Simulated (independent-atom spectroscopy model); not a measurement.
**X-ray reflectivity of ZrN / GaAs**

Calculated: specular X-ray reflectivity by Parratt recursion with Névot-Croce roughness and Henke factors; no beam divergence or background; θ is the grazing angle of incidence, not 2θ. Photon energy 8047.8 eV; layers from the top.

```csv
layer,density (g/cm³),thickness (nm),roughness of its top (nm)
ZrN,6.11,16.5,0.28
GaAs,5.32,substrate,0.24
```

(θ (°), log₁₀ R): (0.100, -0.01), (0.150, -0.02), (0.200, -0.03), (0.250, -0.05), (0.300, -0.09), (0.350, -0.39), (0.400, -1.05), (0.450, -1.52), (0.500, -1.55), (0.550, -1.75), (0.600, -2.13), (0.650, -2.38), (0.700, -2.35), (0.750, -2.39), (0.800, -2.60), (0.850, -2.90), (0.900, -3.01), (0.950, -2.94), (1.000, -2.96), (1.050, -3.14), (1.100, -3.41), (1.150, -3.50), (1.200, -3.42), (1.250, -3.41), (1.300, -3.55), (1.350, -3.80), (1.400, -3.92), (1.450, -3.83), (1.500, -3.79), (1.550, -3.89), (1.600, -4.12), (1.650, -4.28), (1.700, -4.21), (1.750, -4.13), (1.800, -4.19), (1.850, -4.39), (1.900, -4.60), (1.950, -4.56), (2.000, -4.45), (2.050, -4.47)

The reflectivity stays below one half from 0.35° on. Away from its ends the grid shows 6 minima deeper than 0.02 in log₁₀ R, and log₁₀ R is -4.5 at 2.05°.
